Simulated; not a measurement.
## TiO$_{2}$: computed property card

TiO2:
```xyz
24
Lattice="5.1696 0.0000 0.0000 0.0000 9.2590 0.0000 0.0000 0.0000 5.5048" Properties=species:S:1:pos:R:3 pbc="T T T"
Ti     0.7121     3.4351     2.2485
Ti     4.4575     5.8239     3.2563
Ti     1.8727     5.8239     5.0009
Ti     3.2969     3.4351     0.5039
Ti     3.2969     1.1944     3.2563
Ti     1.8727     8.0646     2.2485
Ti     4.4575     8.0646     0.5039
Ti     0.7121     1.1944     5.0009
O      2.3988     2.5020     2.1564
O      2.7707     6.7570     3.3484
O      0.1860     6.7570     4.9088
O      4.9836     2.5020     0.5960
O      4.9836     2.1275     3.3484
O      0.1860     7.1315     2.1564
O      2.7707     7.1315     0.5960
O      2.3988     2.1275     4.9088
O      4.2238     0.0945     4.6884
O      0.9458     9.1645     0.8164
O      3.5306     9.1645     1.9360
O      1.6390     0.0945     3.5688
O      1.6390     4.5350     0.8164
O      3.5306     4.7240     4.6884
O      0.9458     4.7240     3.5688
O      4.2238     4.5350     1.9360
```

Space group Pbca (No. 61); conventional cell a = 5.170 Å, b = 9.259 Å, c = 5.505 Å, α = β = γ = 90.00°.

Method: DFT-PBE with PAW potentials. Structure relaxed to zero pressure with the same functional. Other levels are named where they apply.

**Cell and energy**

Volume per atom: 10.98 Å³
Density: 4.03 g/cm³
Formation energy from the elements (no fitted shifts): -3.01 eV/atom

**Electronic structure**

Band gap: 2.40 eV (smallest direct gap 2.40 eV)
Valence-band maximum: at Γ
Conduction-band minimum: on the Y–Γ line, 69 % of the way from Y (k = 0.000, 0.156, 0.000 in fractions of the reciprocal vectors) (2 equivalent valleys)
Electron effective mass: 0.72, 4.8, 4.8 mₑ (principal values)
Hole effective mass: 1.4, 1.4, 1.7 mₑ (principal values)

**Mechanics**

- Bulk modulus (Birch–Murnaghan fit) = 170 GPa
- Pressure derivative B′ = 6.8

The PBE relaxation kept the symmetry of its start. The run is not spin-polarised. The references are the lowest solids computed at this level, not always the standard phases (solids in place of the gases).

Potentials: the earlier of the program's two PAW sets.
